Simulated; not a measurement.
Input, command and steps of a relaxation.

```yaml
crystal:
  lattice:
    - [11.9, 0.0, 0.0]
    - [0.0, 13.8, 0.0]
    - [0.0, 0.0, 11.5]
  atoms:
    - { symbol: H, position: [0.419349018, 0.6678176839, 0.4452685076] }
    - { symbol: H, position: [0.580650982, 0.3321823161, 0.5547314924] }
    - { symbol: C, position: [0.4565739789, 0.5314212419, 0.4671956284] }
    - { symbol: C, position: [0.5434260211, 0.4685787581, 0.5328043716] }
    - { symbol: O, position: [0.3796926089, 0.4960947989, 0.4102034339] }
    - { symbol: O, position: [0.6203073911, 0.5039052011, 0.5897965661] }
    - { symbol: O, position: [0.477221632, 0.6235250139, 0.48201338] }
    - { symbol: O, position: [0.522778368, 0.3764749861, 0.51798662] }
basis:
  ecutwfc: 420
kpoints:
  mp_grid: { grid: [1, 1, 1] }
hamiltonian:
  xc: pbe
  dispersion: d3bj
scf:
  occupations: { method: gaussian, width: 0.01 }
output:
  forces: true
  eigenvalues: true
relax:
  adjacent_minimum: "off"
  f_tol: 0.01
  max_steps: 60
```

```bash
dft run input.yaml --threads 8 --pin off --max-ram 16384MiB --backend cpu --events-out ev --progress --plain --runs-dir out
```

Level of theory: DFT PBE+D3(BJ), scalar-relativistic, plane waves, PAW.

Of 9 frames 9 are shown, positions in Å and forces in eV/Å; the SCF threshold varies from step to step.

```xyz
8
Lattice="11.9000 0.0000 0.0000 0.0000 13.8000 0.0000 0.0000 0.0000 11.5000" Properties=species:S:1:pos:R:3:forces:R:3 pbc="T T T" step=1 free_energy_over_end_meV_per_atom=26.47
H     4.9903    9.2159    5.1206    0.8350   -1.3610    0.4100
H     6.9097    4.5841    6.3794   -0.8350    1.3610   -0.4100
C     5.4332    7.3336    5.3727   -1.4780   -1.7420   -0.9760
C     6.4668    6.4664    6.1273    1.4780    1.7420    0.9760
O     4.5183    6.8461    4.7173    0.6900    0.5160    0.5160
O     7.3817    6.9539    6.7827   -0.6900   -0.5160   -0.5160
O     5.6789    8.6046    5.5432   -0.2700    2.4450   -0.0150
O     6.2211    5.1954    5.9568    0.2700   -2.4450    0.0150
8
Lattice="11.9000 0.0000 0.0000 0.0000 13.8000 0.0000 0.0000 0.0000 11.5000" Properties=species:S:1:pos:R:3:forces:R:3 pbc="T T T" step=2 free_energy_over_end_meV_per_atom=7.99
H     5.0036    9.1786    5.1060    0.2270   -0.5950    0.1350
H     6.8964    4.6214    6.3940   -0.2270    0.5950   -0.1350
C     5.4228    7.3313    5.3823   -0.6140   -1.0340   -0.6250
C     6.4772    6.4687    6.1177    0.6140    1.0340    0.6250
O     4.5183    6.8577    4.7215    0.2550    0.2890    0.2520
O     7.3817    6.9423    6.7785   -0.2550   -0.2890   -0.2520
O     5.6736    8.6155    5.5664    0.0590    1.2580    0.1200
O     6.2264    5.1845    5.9336   -0.0590   -1.2580   -0.1200
8
Lattice="11.9000 0.0000 0.0000 0.0000 13.8000 0.0000 0.0000 0.0000 11.5000" Properties=species:S:1:pos:R:3:forces:R:3 pbc="T T T" step=3 free_energy_over_end_meV_per_atom=2.20
H     4.9956    9.1394    5.1057   -0.1820    0.0570   -0.1510
H     6.9044    4.6606    6.3943    0.1820   -0.0570    0.1510
C     5.4355    7.3291    5.3586   -0.2380   -0.0790    0.5450
C     6.4645    6.4709    6.1414    0.2380    0.0790   -0.5450
O     4.5126    6.8776    4.7261    0.0450    0.0460   -0.1850
O     7.3874    6.9224    6.7739   -0.0450   -0.0460    0.1850
O     5.6833    8.6352    5.5742    0.2540   -0.0500    0.0320
O     6.2167    5.1648    5.9258   -0.2540    0.0500   -0.0320
8
Lattice="11.9000 0.0000 0.0000 0.0000 13.8000 0.0000 0.0000 0.0000 11.5000" Properties=species:S:1:pos:R:3:forces:R:3 pbc="T T T" step=4 free_energy_over_end_meV_per_atom=0.44
H     4.9959    9.1327    5.0913   -0.1020    0.0590   -0.0630
H     6.9041    4.6673    6.4087    0.1020   -0.0590    0.0630
C     5.4173    7.3306    5.3847    0.2670    0.0690   -0.0720
C     6.4827    6.4694    6.1153   -0.2670   -0.0690    0.0720
O     4.5131    6.8874    4.7200   -0.0390    0.0210    0.0510
O     7.3869    6.9126    6.7800    0.0390   -0.0210   -0.0510
O     5.6814    8.6419    5.5819    0.0210   -0.2040    0.0670
O     6.2186    5.1581    5.9181   -0.0210    0.2040   -0.0670
8
Lattice="11.9000 0.0000 0.0000 0.0000 13.8000 0.0000 0.0000 0.0000 11.5000" Properties=species:S:1:pos:R:3:forces:R:3 pbc="T T T" step=5 free_energy_over_end_meV_per_atom=0.05
H     4.9936    9.1331    5.0937   -0.0280   -0.0060   -0.0200
H     6.9064    4.6669    6.4063    0.0280    0.0060    0.0200
C     5.4234    7.3311    5.3790    0.1000   -0.0080    0.0570
C     6.4766    6.4689    6.1210   -0.1000    0.0080   -0.0570
O     4.5136    6.8879    4.7219   -0.0370   -0.0010   -0.0230
O     7.3864    6.9121    6.7781    0.0370    0.0010    0.0230
O     5.6826    8.6388    5.5801    0.0160   -0.0150    0.0160
O     6.2174    5.1612    5.9199   -0.0160    0.0150   -0.0160
8
Lattice="11.9000 0.0000 0.0000 0.0000 13.8000 0.0000 0.0000 0.0000 11.5000" Properties=species:S:1:pos:R:3:forces:R:3 pbc="T T T" step=6 free_energy_over_end_meV_per_atom=0.04
H     4.9915    9.1297    5.0920   -0.0270    0.0170   -0.0190
H     6.9085    4.6703    6.4080    0.0270   -0.0170    0.0190
C     5.4257    7.3340    5.3806    0.0410   -0.0960    0.0200
C     6.4743    6.4660    6.1194   -0.0410    0.0960   -0.0200
O     4.5154    6.8904    4.7233   -0.0330    0.0180   -0.0220
O     7.3846    6.9096    6.7767    0.0330   -0.0180    0.0220
O     5.6831    8.6414    5.5807    0.0300   -0.0260    0.0240
O     6.2169    5.1586    5.9193   -0.0300    0.0260   -0.0240
8
Lattice="11.9000 0.0000 0.0000 0.0000 13.8000 0.0000 0.0000 0.0000 11.5000" Properties=species:S:1:pos:R:3:forces:R:3 pbc="T T T" step=7 free_energy_over_end_meV_per_atom=0.00
H     4.9921    9.1284    5.0925   -0.0060    0.0050   -0.0040
H     6.9079    4.6716    6.4075    0.0060   -0.0050    0.0040
C     5.4257    7.3320    5.3800    0.0070   -0.0320    0.0100
C     6.4743    6.4680    6.1200   -0.0070    0.0320   -0.0100
O     4.5140    6.8905    4.7224    0.0090    0.0120    0.0040
O     7.3860    6.9095    6.7776   -0.0090   -0.0120   -0.0040
O     5.6839    8.6391    5.5813   -0.0010    0.0030   -0.0010
O     6.2161    5.1609    5.9187    0.0010   -0.0030    0.0010
8
Lattice="11.9000 0.0000 0.0000 0.0000 13.8000 0.0000 0.0000 0.0000 11.5000" Properties=species:S:1:pos:R:3:forces:R:3 pbc="T T T" step=8 free_energy_over_end_meV_per_atom=0.00
H     4.9917    9.1283    5.0923   -0.0010   -0.0030   -0.0010
H     6.9083    4.6717    6.4077    0.0010    0.0030    0.0010
C     5.4261    7.3316    5.3805   -0.0020    0.0110   -0.0020
C     6.4739    6.4684    6.1195    0.0020   -0.0110    0.0020
O     4.5144    6.8911    4.7226   -0.0050   -0.0060   -0.0050
O     7.3856    6.9089    6.7774    0.0050    0.0060    0.0050
O     5.6838    8.6394    5.5812    0.0030   -0.0030    0.0020
O     6.2162    5.1606    5.9188   -0.0030    0.0030   -0.0020
8
Lattice="11.9000 0.0000 0.0000 0.0000 13.8000 0.0000 0.0000 0.0000 11.5000" Properties=species:S:1:pos:R:3:forces:R:3 pbc="T T T" step=9 free_energy_over_end_meV_per_atom=0.00
H     4.9918    9.1281    5.0923   -0.0010   -0.0010    0.0000
H     6.9082    4.6719    6.4077    0.0010    0.0010    0.0000
C     5.4260    7.3317    5.3804    0.0000   -0.0010    0.0000
C     6.4740    6.4683    6.1196    0.0000    0.0010    0.0000
O     4.5143    6.8910    4.7225    0.0000   -0.0010   -0.0010
O     7.3857    6.9090    6.7775    0.0000    0.0010    0.0010
O     5.6839    8.6393    5.5812   -0.0010    0.0000    0.0000
O     6.2161    5.1607    5.9188    0.0010    0.0000    0.0000
```

It took 7.4 s on 8 threads of AMD EPYC 9R45 96-Core Processor (Zen 5), on a shared host, peak memory 1 GiB.